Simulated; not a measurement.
**Is this SiB₆ stable against decomposition?**

These are results of an electronic-structure code, DFT PBE, scalar-relativistic, plane waves, PAW, not measurements. Settings: cutoff 420 eV, Γ-centred meshes spaced at most about 0.3 Å⁻¹, and about 0.25 Å⁻¹ or finer for metals (2π included), Gaussian smearing. No spin polarisation.

Formation energies are uncorrected and refer to the elements' standard structures at the same level.

All energies are static (0 K, no zero-point motion).

The competitors are the elements and 2 reference phases of this chemical system (from databases or known types: SiB3, SiB6), relaxed at the same level; other known phases may be missing.

The candidate was reached from: random cell.

```cif
data_structure
_symmetry_space_group_name_H-M 'Cmmm'
_symmetry_Int_Tables_number 65
_cell_length_a 3.2034
_cell_length_b 6.5918
_cell_length_c 5.6998
_cell_angle_alpha 90.000
_cell_angle_beta 90.000
_cell_angle_gamma 90.000
_cell_volume 120.36
loop_
_atom_site_label
_atom_site_type_symbol
_atom_site_symmetry_multiplicity
_atom_site_Wyckoff_symbol
_atom_site_fract_x
_atom_site_fract_y
_atom_site_fract_z
_atom_site_occupancy
Si1 Si 2 c 0.50000 0.00000 0.50000 1
B1 B 4 k 0.00000 0.00000 0.25977 1
B2 B 4 j 0.00000 0.18259 0.50000 1
B3 B 4 i 0.50000 0.35181 0.00000 1
```

Problem. Is it stable, and against what?

Solution. Not stable. Its formation energy is 0.709 eV/atom. The lowest competing mixture at this composition is this:

| phase | space group | source | share of atoms | ΔE_f (eV/atom) |
| --- | --- | --- | --- | --- |
| B | - | element | 0.4286 | 0.000 |
| SiB3 | Imma (No. 74) | Materials Project | 0.5714 | -0.040 |

The mixture lies at -0.023 eV/atom, and the candidate lies 0.73 eV/atom above it. The candidate matches no cell in the subsets of the Crystallography Open Database and the Materials Project at hand. The margin is far too high for a likely synthesis. The Crystallography Open Database lists this formula in another space group (No. 221). It holds B–B bonds in all directions (shortest 1.77 Å).
